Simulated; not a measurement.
Ge2H:
```xyz
6
Lattice="4.0665 0.0000 0.0000 -2.0332 3.5217 0.0000 0.0000 0.0000 41.0000" Properties=species:S:1:pos:R:3 pbc="T T F"
Ge     2.0332     1.1739    18.4776
Ge     0.0000     0.0000    19.2648
Ge     0.0000     0.0000    21.7352
Ge     0.0000     2.3478    22.5224
H      2.0332     1.1739    16.9200
H      0.0000     2.3478    24.0800
```
Free-standing layer in the xy plane with vacuum along z and no interaction between images.

Relaxed with PBE. Special points in fractions of this cell's reciprocal vectors: Γ (0.000, 0.000, 0.000); M (0.500, 0.000, 0.000); K (0.333, 0.333, 0.000).

Problem. List the band energies nearest the valence-band maximum at these points for DFT-PBE with PAW potentials.

Solution. In eV from the valence-band maximum; about four levels below and three above (degenerate sets whole), none deeper than 8.9 eV; points with the same levels are listed once.

```
k                          below           above
-  -----------------------------  --------------
Γ          -0.71 -0.71 0.00 0.00  0.59 0.81 3.24
M        -3.43 -2.24 -2.08 -1.40  1.46 1.50 2.52
K  -3.90 -3.90 -3.04 -3.04 -2.10  3.04 3.23 3.23
```

Space group P-3m1 (diamond (111) sheet of 2 bilayers). The layer was typed in or built on a layer type; whether it exists free-standing was not checked. Symmetry was held in the PBE relaxation; whether a distortion lowers the energy is not shown. Scalar-relativistic: spin–orbit coupling is off unless named, which matters more the heavier the elements.

Potentials: the later of the program's two PAW sets.
